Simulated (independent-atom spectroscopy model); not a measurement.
## X-ray reflectivity of InSb / Si

Model calculation of the specular X-ray reflectivity by Parratt recursion with Névot-Croce roughness and Henke factors; no beam divergence or background; θ is the grazing angle of incidence, not 2θ. Photon energy 8047.8 eV; layers from the top.

| layer | density (g/cm³) | thickness (nm) | roughness of its top (nm) |
| --- | --- | --- | --- |
| InSb | 5.2 | 2.44 | 0.24 |
| Si | 2.33 | substrate | 0.8 |

(θ (°), log₁₀ R): (0.100, -0.03), (0.150, -0.05), (0.200, -0.09), (0.250, -0.74), (0.300, -1.14), (0.350, -1.40), (0.400, -1.60), (0.450, -1.76), (0.500, -1.91), (0.550, -2.04), (0.600, -2.16), (0.650, -2.28), (0.700, -2.40), (0.750, -2.51), (0.800, -2.62), (0.850, -2.73), (0.900, -2.84), (0.950, -2.95), (1.000, -3.06), (1.050, -3.17), (1.100, -3.28), (1.150, -3.39), (1.200, -3.50), (1.250, -3.60), (1.300, -3.71), (1.350, -3.81), (1.400, -3.91), (1.450, -4.00), (1.500, -4.09), (1.550, -4.17), (1.600, -4.25), (1.650, -4.32), (1.700, -4.38), (1.750, -4.44), (1.800, -4.50), (1.850, -4.55), (1.900, -4.60), (1.950, -4.65), (2.000, -4.70), (2.050, -4.74)

The reflectivity stays below one half from 0.25° on. Away from its ends the grid shows no minima deeper than 0.02 in log₁₀ R, and log₁₀ R is -4.7 at 2.05°.
